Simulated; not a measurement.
W2CS2:
```
CELL_PARAMETERS angstrom
      3.27749     0.00000     0.00000
     -1.63874     2.83839     0.00000
      0.00000     0.00000    37.00000
ATOMIC_POSITIONS crystal
  S  0.33333 0.66667 0.42775
  W  0.66667 0.33333 0.47136
  C  0.00000 0.00000 0.50000
  W  0.33333 0.66667 0.52864
  S  0.66667 0.33333 0.57225
```
The layer is periodic in x and y and isolated along z.

Relaxed with PBE.

Question: All from the unnamed program at the PBE level (PAW), unless another level is named. Give the electronic character.

Answer: metallic.

Question: Give the gap with spin–orbit coupling.

Answer: none.

Question: Predict the work function.

Answer: 5.13 eV.

Space group P-3m1 (M2XT2 MXene (fcc sites)-type). The layer was typed in or built on a layer type; whether it exists free-standing was not checked. Symmetry was held in the PBE relaxation; whether a distortion lowers the energy is not shown. No spin polarisation was allowed. Spin–orbit coupling is left out wherever it is not named.

Potentials: the later of the program's two PAW sets.
